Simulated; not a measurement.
A starting guess for K:

```yaml
crystal:
  lattice:
    - [-2.61500, 2.61500, 2.61500]
    - [2.61500, -2.61500, 2.61500]
    - [2.61500, 2.61500, -2.61500]
  atoms:
    - { symbol: K, position: [0.00000, 0.00000, 0.00000] }
```

Task: What pressure does PBE+D3(BJ) (plane waves, PAW) find here?

Result: -0.2 GPa.

Task: Cell and atoms are relaxed under the start's symmetry. What changes?

Result: The volume shrinks by 4.1 % and the energy changes by -1 meV/atom; space group Im-3m. Structure at the end of this first relaxation, on a coarse k-mesh:
```yaml
crystal:
  lattice:
    - [-2.57835, 2.57835, 2.57835]
    - [2.57835, -2.57835, 2.57835]
    - [2.57835, 2.57835, -2.57835]
  atoms:
    - { symbol: K, position: [0.00000, 0.00000, 0.00000] }
```

The cell was relaxed with PBE+D3(BJ) under the symmetry of its start. The pairwise dispersion correction was not fitted to metals.

Potentials: the later of the program's two PAW sets.
